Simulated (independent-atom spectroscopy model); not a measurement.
## X-ray reflectivity of WO₃ / In₂O₃ / MgO

Simulated: specular X-ray reflectivity by Parratt recursion with Névot-Croce roughness and Henke factors; no beam divergence or background; θ is the grazing angle of incidence, not 2θ. Photon energy 17479.3 eV; layers from the top.

```
layer  density (g/cm³)  thickness (nm)  roughness of its top (nm)
  WO₃             6.96            13.6                       0.75
In₂O₃             7.16            1.95                       0.33
  MgO             3.58       substrate                       0.65
```

```
θ (°)  log₁₀ R
 0.08    -0.04
 0.11    -0.06
 0.14    -0.13
 0.17    -0.43
  0.2    -1.50
 0.23    -1.55
 0.26    -1.70
 0.29    -2.45
 0.32    -2.65
 0.35    -2.41
 0.38    -2.68
 0.41    -3.55
 0.44    -3.42
 0.47    -3.13
  0.5    -3.36
 0.53    -4.22
 0.56    -4.32
 0.59    -3.82
 0.62    -3.93
 0.65    -4.58
 0.68    -5.64
 0.71    -4.60
 0.74    -4.54
 0.77    -4.95
  0.8    -6.53
 0.83    -5.59
 0.86    -5.27
 0.89    -5.48
 0.92    -6.25
 0.95    -7.16
 0.98    -6.25
 1.01    -6.25
 1.04    -6.67
 1.07    -7.53
  1.1    -7.63
 1.13    -7.51
 1.16    -7.60
 1.19    -7.58
 1.22    -7.68
 1.25    -8.20
 1.28    -8.70
 1.31    -7.97
 1.34    -7.78
 1.37    -7.89
  1.4    -8.14
 1.43    -8.20
 1.46    -8.10
 1.49    -8.10
 1.52    -8.23
 1.55    -8.37
```

The reflectivity stays below one half from 0.17° on. Away from its ends the grid shows 9 minima deeper than 0.02 in log₁₀ R, and log₁₀ R is -8.4 at 1.55°.
